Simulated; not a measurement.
Data:

P:
```
CELL_PARAMETERS angstrom
      0.00000     2.69058     2.69058
      2.69058     0.00000     2.69058
      2.69058     2.69058     0.00000
ATOMIC_POSITIONS crystal
  P  0.00000 0.00000 0.00000
  P  0.25000 0.25000 0.25000
```

This is the PBEsol-relaxed structure.

Task: All from PBEsol (plane waves, PAW), unless another level is named. Give the electronic character.

Result: metallic (no gap).

Task: What about the density of states at the Fermi level?

Result: 0.54 states/eV per atom (mean over ±0.08 eV).

Space group Fd-3m (diamond). The start of the workflow was typed in or built on a structure type; neither database checked (COD, Materials Project) lists it. It is not the phase usual at ambient conditions (space group No. 64). Symmetry was held in the PBEsol relaxation. At this level the phase is mechanically unstable.

Potentials: the earlier of the program's two PAW sets. The files were generated under PBE; for other functionals the program regenerates the frozen cores, and for LDA and PBEsol the local potential too.
